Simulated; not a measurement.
## Two-dimensional P, first-principles data

P:
```
P
1.0
    5.86776     0.00000     0.00000
    0.00000     6.07693     0.00000
    0.00000     0.00000    29.00000
P
6
Cartesian
  2.93388   3.91110  15.20207
  2.93388   2.16582  13.79793
  1.80880   5.19243  13.80246
  1.80880   0.88450  15.19754
  4.05896   5.19243  13.80246
  4.05896   0.88450  15.19754
```
The cell is periodic in x and y and isolated along z. It is a hypothetical structure, neither black nor blue phosphorene: P₃ triangles are linked into chains along y, and no covalent bonds join the chains along x.

Method: r²SCAN+D4 in a plane-wave PAW code. Lattice and atoms are relaxed at this level; other levels are named.

### Structure

```yaml
In-plane lattice: a = 5.868 Å, b = 6.077 Å
distance_between_the_outermost_nuclei: 1.40 Å
```

### Electronic structure

```yaml
band_gap: 2.09 eV (indirect)
valence_band_maximum: at Γ
conduction_band_minimum: on the X–S line, 42 % of the way from X
Ionisation potential (Kohn–Sham): 5.91 eV
Electron affinity (Kohn–Sham): 3.81 eV
Electron effective mass, in the valley on the X–S line, 42 % of the way from X: 0.21 along x, 5.2 along y (mₑ)
Hole effective mass, in the valley at Γ: 1.1 along x, 1.3 along y (mₑ)
```

Space group P2/m. The layer was typed in or built on a layer type; whether it exists free-standing was not checked. Symmetry was held in the r²SCAN+D4 relaxation; whether a distortion lowers the energy is not shown.

Potentials: the later of the program's two PAW sets.
